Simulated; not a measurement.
Relaxed-ion elastic tensor of CuC6 in space group P6/mmm (No. 191; C on 6j, Cu on 1b) in GPa (Voigt order), plane-wave PAW LDA; density 3.88 g/cm³, 8.29 Å³ per atom.

```
  905    189   73.9    0.0    0.0    0.0
  189    905   73.9    0.0    0.0    0.0
 73.9   73.9    103    0.0    0.0    0.0
  0.0    0.0    0.0  -43.3    0.0    0.0
  0.0    0.0    0.0    0.0  -43.3    0.0
  0.0    0.0    0.0    0.0    0.0    358
```

### Question
Is the crystal mechanically stable?

### Answer
No: the smallest eigenvalue of C is -43.3 GPa.

The start of the workflow was typed in or built on a structure type; neither database checked (COD, Materials Project) lists it. Its standing as an ambient phase is unchecked. The cell was relaxed with LDA under the symmetry of its start. At this level the phase is mechanically unstable. No spin polarisation was allowed. The volume moved by -25 % from the start of the relaxation. Its formation energy is positive at this level, so the cell may be metastable or incomplete. The program gave a warning on the electronic state, which may not be the lowest. As this level gives no gap, shear constants depend on the k-mesh and smearing (Fermi–Dirac, 0.1 eV here). On the denser mesh and wider smearing of the elastic run this cell carries a stress of 0.8 GPa.

Potentials: the earlier of the program's two PAW sets. The files were generated under PBE; for other functionals the program regenerates the frozen cores, and for LDA and PBEsol the local potential too.
